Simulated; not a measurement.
SnO:
```
CELL_PARAMETERS angstrom
      1.66175     0.95941     3.91389
     -1.66175     0.95941     3.91389
      0.00000    -1.91883     3.91389
ATOMIC_POSITIONS crystal
  Sn 0.21152 0.21152 0.21152
  O  0.78848 0.78848 0.78848
```

Relaxed with PBEsol. Special points in fractions of this cell's reciprocal vectors: Γ (0.000, 0.000, 0.000); T (0.500, 0.500, 0.500); H2 (0.793, 0.207, 0.500); H0 (0.500, -0.207, 0.207); L (0.500, 0.000, 0.000); S0 (0.353, -0.353, 0.000); S2 (0.647, 0.000, 0.353); F (0.500, 0.000, 0.500).

Task: List the band energies nearest the valence-band maximum at these points for DFT-PBEsol with PAW potentials.

Result: In eV from the valence-band maximum; about four levels below and three above (degenerate sets whole), none deeper than 8.9 eV; … stands for higher levels left out; points with the same levels are listed once.

```
k                     below        above
--  -----------------------  -----------
Γ   -6.71 -2.96 -2.96 -2.92       3.32 …
T   -7.82 -2.93 -2.93 -0.87       0.94 …
H2  -7.03 -5.27 -3.93 -0.70  2.49 3.78 …
L    -7.68 -3.88 -3.65 0.00  0.30 5.25 …
S0  -7.04 -5.37 -3.72 -0.75  2.36 3.63 …
F   -7.32 -4.41 -3.81 -1.83  2.20 4.94 …
```

Space group R3m. A made-up cell: these elements were put on the sites of a structure type; neither database checked (COD, Materials Project) lists it. It is not the phase usual at ambient conditions (space group No. 129). Symmetry was held in the PBEsol relaxation; of distortions, only those at the zone centre were tested. Scalar-relativistic: spin–orbit coupling is off unless named, which matters more the heavier the elements.

Potentials: the later of the program's two PAW sets.
